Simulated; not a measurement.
PaS2 (fluorite structure)

Method: PBE+U (U_eff = 3 eV on Pa 5f), scalar-relativistic; collinear spin; PAW, 420 eV, 4×4×4 k-mesh, Gaussian smearing of 0.05 eV; PAW files: the program's generated set soft_2.

```xyz
3
Lattice="0.0000 3.3197 3.3197 3.3197 0.0000 3.3197 3.3197 3.3197 0.0000" Properties=species:S:1:pos:R:3 pbc="T T T"
Pa    0.0000    0.0000    0.0000
S     1.6598    1.6598    1.6598
S     4.9795    4.9795    4.9795
```

The cell came from substitution into a structure type; whether the compound takes it is for experiment to say.

Starting moments: Pa 1.0 μB on each such atom, all parallel.

Two runs on this cell, alike but for how the open shells were started and searched, both converged. The ends of their outputs, energies left out:

Run A:

```
Magnetization: 1.0000 μB (13.0000 up, 12.0000 down)
Absolute magnetization: 1.2587 μB (∫|ρ↑−ρ↓|, with the PAW one-centre terms)
Per-site moments (μB) at R_I (Å): [(0.94407, 1.18590), (-0.05817, 1.18590), (-0.05817, 1.18590)]
Entropy (-TS):   -0.007463 eV (-2.488 meV/atom)
Fermi energy:    10.887870 eV
--- Stress (GPa, compression-positive) ---
       -2.566568       0.000000       0.000000
        0.000000      -2.566568       0.000000
        0.000000       0.000000      -2.566568
  P = ⅓ Tr σ = -2.5666 GPa (-25.666 kbar)
--- Löwdin populations: 3 sites ---
  site symbol       q [e]    m [muB]
     0     Pa     12.6522     1.1816
     1      S      6.1309    -0.0949
     2      S      6.1309    -0.0949
--- Occupation matrices: 1 shell (run DFT+U table (all-electron-ortho-atomic); ε = 2.74e-3) ---
  Pa0 f_5F up     Tr n = 1.4060  λ = 0.030 0.030 0.030 0.202 0.372 0.372 0.372  [3× z(x2-y2) 0.33 (T2u 1.00) T2u(1.00) | xyz 1.00 (A2u 1.00) A2u(1.00) | 3× z3 0.33 (T1u 1.00) T1u(1.00)]
  Pa0 f_5F dn     Tr n = 0.3275  λ = 0.027 0.027 0.027 0.034 0.034 0.034 0.144  [3× z(x2-y2) 0.33 (T2u 1.00) T2u(1.00) | 3× z3 0.33 (T1u 1.00) T1u(1.00) | xyz 1.00 (A2u 1.00) A2u(1.00)]
```

Run B:

```
Magnetization: 1.0000 μB (13.0000 up, 12.0000 down)
Absolute magnetization: 1.1197 μB (∫|ρ↑−ρ↓|, with the PAW one-centre terms)
Per-site moments (μB) at R_I (Å): [(0.93272, 1.18590), (-0.01844, 1.18590), (-0.01844, 1.18590)]
Fermi energy:    10.342322 eV
--- Stress (GPa, compression-positive) ---
       -0.014189       0.000000       0.000890
        0.000000      -0.014193      -0.000121
        0.000886      -0.000120      -0.107301
  P = ⅓ Tr σ = -0.0452 GPa (-0.452 kbar)
--- Löwdin populations: 3 sites ---
  site symbol       q [e]    m [muB]
     0     Pa     12.5740     1.0553
     1      S      6.1706    -0.0304
     2      S      6.1706    -0.0304
--- Occupation matrices: 1 shell (run DFT+U table (all-electron-ortho-atomic); ε = 5.17e-3) ---
  Pa0 f_5F up     Tr n = 1.3403  λ = 0.030 0.030 0.043 0.043 0.045 0.157 0.993  [2× yz2 0.35 (T2u 0.99) T2u(0.99) | 3× z3 0.33 (T1u 1.00) T1u(1.00) | xyz 1.00 (A2u 1.00) A2u(1.00) | z(x2-y2) 1.00 (T2u 1.00) T2u(1.00)]
  Pa0 f_5F dn     Tr n = 0.3374  λ = 0.023 0.027 0.027 0.038 0.038 0.041 0.143  [3× z(x2-y2) 0.33 (T2u 0.99) T2u(0.99) | 3× z3 0.33 (T1u 0.99) T1u(0.99) | xyz 1.00 (A2u 1.00) A2u(1.00)]
```

**Question.** Which run ended in a state above the other, and by how much?

**Answer.** Run A, by 246 meV/atom. The Hubbard penalty (U/2) Σ λ(1 − λ), summed over the shells' natural occupations, is 1.87 eV in it and 0.95 eV in the other, beside a total difference of 0.74 eV a cell: fractional occupations explain most of it. It is metallic, while the lower state has a gap of 1.86 eV. In the program's symmetry labels (of the site's group or the nearest higher one, in the neighbours' frame), the partly filled channel of Pa holds 1.1 in T1u in the higher state and 1.1 in T2u in the lower.

**Question.** How was each started, and what does that suggest?

**Answer.** The higher one: from atoms, symmetry kept, no search for lower states. The lower one: carried from the relaxation. That state was reached by 5 of 6 converged starts: carried from the relaxation; from atoms, default search; typed occupation matrices (real harmonics drawn at random), symmetry off; typed occupation matrices (random orbitals), symmetry off; from atoms, wider search. Convergence alone doesn't show that the lowest state was found, so several starts are run and the lowest energy is kept. Here keeping the full symmetry without a search trapped the shell.

λ are the eigenvalues of the shell's occupation matrix; the brackets give the leading real orbital and the representation of each set, with weights.

Spin–orbit coupling, which matters for such heavy elements, is left out. The order of the orbitals lowers the symmetry, along an axis that is one of several equivalent ones. Site moments are of spin, integrated over atomic spheres. A U this large suits oxides and halides; in a less ionic compound it may overlocalise the f shell and swell the cell.

The cell was relaxed in the lower state; the higher one stands under stress here and would win part of the difference back by relaxing.

Run times: 7 of the runs behind this (inputs of 3 atoms) needed 3.1 s to 1.8 min of wall time each (median 86 s), on 2 threads of Arm Neoverse V2. Launch command: `dft run input.yaml --threads 2 --pin off --max-ram 3072MiB --backend cpu --events-out ev --progress --plain --runs-dir out`. The hosts were shared with other jobs. The program was a development build.
